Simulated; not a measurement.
## BiTe$_{3}$ on a mismatched substrate

The calculation used an electronic-structure code, DFT PBE, scalar-relativistic, plane waves, PAW. Run with 420 eV cutoff, 12×12×2 k-mesh, Gaussian smearing of 0.10 eV, no spin polarisation.

Starting point, cell and atoms relaxed:

```yaml
crystal:
  lattice:
    - [4.31407, 0.00000, 0.00000]
    - [-2.15703, 3.73609, 0.00000]
    - [0.00000, 0.00000, 24.89032]
  atoms:
    - { symbol: Bi, position: [0.33333, 0.66667, 0.27391] }
    - { symbol: Bi, position: [0.00000, 0.00000, 0.60724] }
    - { symbol: Bi, position: [0.66667, 0.33333, 0.94057] }
    - { symbol: Te, position: [0.66667, 0.33333, 0.10995] }
    - { symbol: Te, position: [0.00000, 0.00000, 0.02243] }
    - { symbol: Te, position: [0.00000, 0.00000, 0.19522] }
    - { symbol: Te, position: [0.33333, 0.66667, 0.44328] }
    - { symbol: Te, position: [0.66667, 0.33333, 0.35576] }
    - { symbol: Te, position: [0.66667, 0.33333, 0.52855] }
    - { symbol: Te, position: [0.00000, 0.00000, 0.77662] }
    - { symbol: Te, position: [0.33333, 0.66667, 0.68909] }
    - { symbol: Te, position: [0.33333, 0.66667, 0.86189] }
```

The a-b plane is strained alike in both directions, as on a substrate, while c and the atoms relax within the symmetry that the strain leaves. Stress is positive in compression; energies are free energies at the smearing used, per atom. In a metal the modulus and the response of c depend on the k mesh and the smearing, and in simple metals such as Al they can be off by tens of per cent.

A cell with an odd number of electrons and no spin polarisation is a metal by construction and may be lower with spin. Spin–orbit coupling is left out, which can shift energies with elements as heavy as these.

| strain (%) | c (Å) | σ in plane (GPa) | ΔE (meV/atom) |
| --- | --- | --- | --- |
| -3.0 | 25.6756 | 1.03 | 6.94 |
| -1.5 | 25.2688 | 0.56 | 1.93 |
| +0.0 | 24.8903 | 0.04 | 0.00 |
| +1.5 | 24.4913 | -0.45 | 1.17 |

**Question.** Get the biaxial modulus twice, from the stresses and from the energies of the innermost pair.

**Answer.** From stress: M = −Δσ/Δε = (0.56 − (-0.45)) / 0.030 = 34 GPa. Two in-plane directions each store σε/2, so the energy density is Mε²: M = (mean ΔE)/(V ε²) = 1.55 meV / (33.431 Å³ × 0.015²) × 0.16022 GPa Å³/meV = 33 GPa. The two agree.

**Question.** How does c respond, and up to what thickness can a film with 1 % or 2 % misfit stay coherent on a thick substrate?

**Answer.** c answers with ε_c = −1.04 ε. In an isotropic solid that ratio is 2ν/(1 − ν), so ν = r/(2 + r) = 0.34. A film of thickness h stores Mε²h per area, 3.4 mJ/m² per nm at 1 %. The Matthews–Blakeslee balance for pure edge misfit dislocations, h = b/(8πf(1 + ν)) × (ln(h/b) + 1), with b taken as the in-plane vector a = 4.31 Å, solved by iteration, gives 4.2 nm at f = 1 % and 1.4 nm at 2 %. This is an isotropic estimate in which the moduli cancel; the real Burgers vector, glide system, anisotropy and slow kinetics can shift it by a factor of a few, mostly upward.

Time and hardware: 3 of the runs behind this (PBE cell relaxation; inputs of 12 atoms) took 4.2 to 5 min of wall time each, on one thread of AMD EPYC 9R45 (Zen 5). Launch command: `dft run input.yaml --threads 1 --pin off --max-ram 2560MiB --backend cpu --events-out ev --progress --plain --runs-dir out`. The hosts were shared with other jobs. The program was a development build.
